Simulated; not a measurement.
K3IO (anti-perovskite, Pm-3m), LDA (plane waves, PAW): ε∞ = 3.38, cell volume 135.30 Å³. Infrared-active transverse modes:

| ω_TO (cm⁻¹) | oscillator strength S_xx (e²/amu) |
|---|---|
| 75.4 | 0.01903 |
| 133.1 | 0.1092 |
| 241.1 | 0.3233 |

Task: Compute the static dielectric constant.

Result: Each mode adds (4.921e7/V) S/ω²: 1.22, 2.24, 2.02. So ε0 = 8.86.

The first step of the workflow began from a Materials Project structure, measured or hypothetical; the Crystallography Open Database files this formula in space group No. 221, but the cells were not matched. Whether it is the stable phase at ambient conditions was not checked. Symmetry was held in the LDA relaxation; phonons on a q-mesh show no instability. Spin–orbit coupling is left out wherever it is not named.

Potentials: the later of the program's two PAW sets.
